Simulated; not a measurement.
## How far is this La2HfO2 from the hull?

Theory: DFT PBE, scalar-relativistic, plane waves, PAW. Settings: cutoff 420 eV, Γ-centred meshes spaced at most about 0.3 Å⁻¹, and about 0.25 Å⁻¹ or finer for metals (2π included), Gaussian smearing. No spin polarisation.

Energies over the elements count from the elements' standard structures at the same level (O₂ as a molecule), with no fitted energy shifts.

All energies are static (0 K, no zero-point motion). These runs have no spin–orbit coupling, which can matter for Hf.

The competitors are the elements and 5 reference phases of this chemical system (from databases or known types: HfO2, La2Hf2O7, La2O3, LaO, LaO2), relaxed at the same level; other known phases may be missing.

The candidate was reached from: Nd2CdCu2 type (Cmmm).

```
CELL_PARAMETERS angstrom
1.78708 -8.88792 0.00000
1.78708 8.88792 0.00000
0.00000 0.00000 3.60082
ATOMIC_POSITIONS crystal
La 0.37166 0.62834 0.00000
La 0.62834 0.37166 0.00000
Hf 0.00000 0.00000 0.50000
O 0.11962 0.88038 0.50000
O 0.88038 0.11962 0.50000
```

Task: Where does it stand against these competitors?

Result: Not stable. Its formation energy is -2.036 eV/atom. The lowest competing mixture at this composition is this:

```csv
phase,space group,source,share of atoms,ΔE_f (eV/atom)
La,-,element,0.1333,0.000
Hf,-,element,0.2000,-0.0012
La2O3,Ia-3 (No. 206),COD,0.6667,-3.419
```

The lowest database cell of Hf (-0.0012) lies slightly below the reference, hence the non-zero entry.

The mixture lies at -2.280 eV/atom, and the candidate lies 0.24 eV/atom above it. The candidate matches no cell in the subsets of the Crystallography Open Database and the Materials Project at hand. A phase this far over the hull is unlikely to be made.
